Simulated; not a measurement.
# Is this CsScCl3 structure a true minimum?

Computed with DFT PBE, scalar-relativistic, plane waves, PAW. Settings: cutoff 420 eV, Γ-centred mesh 8×8×8 on the computed 5-atom cell, Gaussian smearing of 0.10 eV; no spin polarisation.

The cell below (5 atoms, Pm-3m (No. 221)) is relaxed within its symmetry. It is a trial structure, and others of CsScCl3 can lie lower.

```xyz
5
Lattice="5.1867 0.0000 0.0000 0.0000 5.1867 0.0000 0.0000 0.0000 5.1867" Properties=species:S:1:pos:R:3 pbc="T T T"
Cs    0.0000    0.0000    0.0000
Sc    2.5933    2.5933    2.5933
Cl    0.0000    2.5933    2.5933
Cl    2.5933    0.0000    2.5933
Cl    2.5933    2.5933    0.0000
```

For the test it was strained at random by about 1.5 %, the atoms were moved at random (σ = 0.15 Å), and all was relaxed without symmetry on a coarse k mesh with 0.1 eV smearing.

For metals, differences of a few meV/atom aren't resolved.

(1) Is the structure stable against such a distortion?

Results:

(1) It returns to Pm-3m (No. 221), within 1 meV/atom of the start's energy. No instability shows in this cell, though one random start can't exclude a very soft mode.


Cost: 3 runs of about 4.1 core-minutes in all, on Arm Neoverse V2 (shared hosts).